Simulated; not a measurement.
Te2W in space group P6_3/mmc (No. 194; Te on 4f, W on 2d), the unnamed program at the r²SCAN+D4 level (PAW). The conduction-band minimum lies on the K–Γ line, 42 % of the way from K, with 6 equivalent valleys. Second derivatives d²E/dk² of the lowest band at one valley (eV·Å²), along Cartesian directions:

| direction | d²E/dk² |
|---|---|
| [100] | 15.12 |
| [010] | 19.56 |
| [001] | 16.60 |
| [110] | 21.23 |
| [101] | 15.87 |
| [011] | 18.09 |

Question: Find the principal effective masses, the density-of-states mass and the conductivity mass.

Answer: Off-diagonal terms follow from H_xy = H[110] − (H_xx + H_yy)/2, and m*/mₑ = 7.620 eV·Å² over each eigenvalue: 0.35, 0.46, 0.59. One valley's DOS mass (m₁m₂m₃)^(1/3) = 0.46, conductivity mass 3/(Σ 1/mᵢ) = 0.45 mₑ.

Question: What effective density of states Nc follows at 300 K for parabolic valleys?

Answer: Nc = 2.509e19 × 6 × (0.46)^(3/2) ≈ 4.7e19 cm⁻³.

The first step of the workflow began from a Materials Project structure, measured or hypothetical; the Crystallography Open Database copy checked does not list it. COD files the formula under space group No. 31. Its standing as an ambient phase is unchecked. The cell was relaxed with r²SCAN+D4 under the symmetry of its start; its stability against distortions is not shown here. The run is not spin-polarised. Spin–orbit coupling is left out wherever it is not named.

Potentials: the later of the program's two PAW sets.

Edges and masses are those of Kohn–Sham bands, whose gap is no quasiparticle gap.
